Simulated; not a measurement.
HfSi2 (C49 type, space group Cmcm)

```xyz
6
Lattice="1.8251 -7.1755 0.0000 1.8251 7.1755 0.0000 0.0000 0.0000 3.6352" Properties=species:S:1:pos:R:3 pbc="T T T"
Si     1.8251    -6.3829     2.7264
Si     1.8251     6.3829     0.9088
Si     1.8251     3.5897     2.7264
Si     1.8251    -3.5897     0.9088
Hf     1.8251    -1.5033     2.7264
Hf     1.8251     1.5033     0.9088
```

The slice is a (110) plane (indices of the conventional cell) through the point (0.395, 0.605, 0.250) (fractional), spanned by u = [001] and v = [100] in vectors of this cell: u (3.64 Å) and v (7.40 Å, at 90° to u). It covers one period; positions are fractions (u, v).

Calculation: PBEsol (plane waves to 420 eV, PAW, scalar-relativistic). k mesh 13×13×13. These are valence fields of a PAW run, semicore shells included where kept as valence: close to a nucleus they are smooth pseudo fields. HfSi2 is run without spin polarisation. HfSi2 was relaxed with its symmetry unable to fall. Relaxed HfSi2 has the space group of a phase filed in the COD or a table of measured cells, and wasn't matched to it further. Spin-orbit coupling is left out, though Hf is heavy. The PAW data are the program's earlier set.

Q: Sketch the valence electron density on this plane as a map.

A: 
```
|875200000257|
|653100000135|
|221101110112|
|111111111111|
|001111111110|
|001111111110|
|001111111110|
|000111111100|
|000011111000|
|000001110000|
|000001110000|
|000001110000|
|000012321000|
|000123432100|
|111123432111|
|111122322111|
|000011111000|
|000000000000|
|000000000000|
|000000000000|
|221000000012|
|653100000135|
|875200000257|
|986200000268|
```
Scale: ten equal steps from -0.83 (start of '0') to 1.77 (end of '9'), in the order '0123456789'. Values: log₁₀ of the valence density in e/Å³. The map has 12 points along u (one character each, u = 0 at the left) and 24 along v (v = 0 in the bottom row). The scale is logarithmic, as a density can span decades between atoms and voids.
